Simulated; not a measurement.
Polymorphs of Ag, each relaxed with plane-wave PAW r²SCAN:

A: A15 (β-W type) (Pm-3n), a = 5.2265 Å, b = 5.2265 Å, c = 5.2265 Å, α = 90.00°, β = 90.00°, γ = 90.00°

B: Zr₄Al₃ type with Ag on all sites (P6/mmm), a = b = 5.330 Å, c = 5.201 Å, α = β = 90.00°, γ = 120.00°

C: simple cubic (Pm-3m), a = b = c = 2.715 Å, α = β = γ = 90.00°

D: fcc (Cu type) (Fm-3m), a = b = c = 4.1048 Å, α = β = γ = 90.00°

E: β-Sn type (I4_1/amd), a = b = 5.2627 Å, c = 2.7550 Å, α = β = γ = 90.00°

F: C15 Laves (MgCu₂ type) with Ag on all sites (Fd-3m), a = 7.636 Å, b = 7.636 Å, c = 7.636 Å, α = 90.00°, β = 90.00°, γ = 90.00°

### Question
Rank these by energy per atom at 0 K (lowest first), as r²SCAN gives it.

### Answer
D (+0 meV/atom), A (+93 meV/atom), B (+133 meV/atom), F (+152 meV/atom), E (+242 meV/atom), C (+333 meV/atom)

Constructed cells (a structure type filled with these elements, in neither database checked): C. Typed or built starts, not in the databases checked: A; B; E; F. Not the usual ambient phase: A; B; C; E; F. Unstable at this level: A; C. All cells were relaxed under the symmetry of their starts (and spin orders); stability against distortions was not tested throughout. Rows with no word on spin ran without spin polarisation. Scalar-relativistic: spin–orbit coupling is off unless named, which matters more the heavier the elements.

Energies hold the estimated change up to a 700 eV cutoff; steps of a few meV lie near the error of the meshes.

Potentials: the earlier of the program's two PAW sets.
